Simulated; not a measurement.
**How far is this Si₄B from the hull?**

Method: DFT PBE, scalar-relativistic, plane waves, PAW. All cells share a 420 eV cutoff and Γ-centred k meshes spaced at most about 0.3 Å⁻¹ (about 0.25 or finer for metals, 2π included). No spin polarisation.

The zero of energy is the elements' standard structures at the same level; no fitted shifts are applied.

All energies are static (0 K, no zero-point motion).

The competitors are the elements and 2 reference phases of this chemical system (from databases or known types: SiB3, SiB6), relaxed at the same level; other known phases may be missing.

The candidate was reached from: random cell.

```
Si B
1.0
     4.12624    0.00000    0.00000
     0.00000    4.12624    0.00000
     0.00000    0.00000    4.12624
Si B
4 1
Direct
  0.50000 0.00000 0.00000
  0.00000 0.50000 0.00000
  0.00000 0.00000 0.50000
  0.50000 0.50000 0.50000
  0.00000 0.00000 0.00000
```

**Question.** Into what would it decompose?

**Answer.** Its formation energy is 0.744 eV/atom. The lowest competing mixture at this composition is this:

| phase | space group | source | share of atoms | ΔE_f (eV/atom) |
| --- | --- | --- | --- | --- |
| Si | - | element | 0.7333 | -0.0007 |
| SiB3 | Imma (No. 74) | Materials Project | 0.2667 | -0.040 |

The lowest database cell of Si (-0.0007) lies slightly below the reference, hence the non-zero entry.

The mixture lies at -0.011 eV/atom, and the candidate lies 0.76 eV/atom above it. The candidate matches no cell in the subsets of the Crystallography Open Database and the Materials Project at hand. A phase this far over the hull is unlikely to be made.
